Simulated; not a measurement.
MgSe:
```
CELL_PARAMETERS angstrom
      0.00000     2.73611     2.73611
      2.73611     0.00000     2.73611
      2.73611     2.73611     0.00000
ATOMIC_POSITIONS crystal
  Se 0.00000 0.00000 0.00000
  Mg 0.50000 0.50000 0.50000
```

Relaxed with r²SCAN.

Problem. Give the optical modes at the zone centre with their infrared and Raman activity from DFPT, DFT-r²SCAN with PAW potentials.

Solution. Transverse frequencies, without the LO–TO term; a row sums one degenerate level.

```json
[
 {"ω (cm⁻¹)": "183", "degeneracy": "3", "IR ((D/Å)²/amu)": "21.79", "Raman (Å⁴/amu)": "0", "activity": "IR", "symmetry": "T1u"}
]
```

Problem. How high does the top mode go among those that the LO–TO term moves?

Solution. 315 cm⁻¹ for q along x.

Space group Fm-3m (rock salt). The cell was relaxed with r²SCAN under the symmetry of its start; phonons on a q-mesh show no instability.

Potentials: the later of the program's two PAW sets.
